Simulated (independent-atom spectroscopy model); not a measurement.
Model calculation of the refractive index n = 1 − δ + i β from Henke atomic scattering factors, independent atoms; the tables cover 30 eV to 30 keV.

The intended calculation: Dy₃S₄, density 7.138 g/cm³, photon energy 5414.7 eV.

Problem. The run returned δ = 4.091e-02 and β = 3.993e-03. What was wrong with the input?

Solution. The density was typed in kg/m³, 1000 times too large, and δ and β scale with it. The sound input gives δ = 4.091e-05 and β = 3.993e-06. The typed input was:

```yaml
formula: Dy3S4
density: 7138   # g/cm3
photon_energy: 5414.7   # eV
```
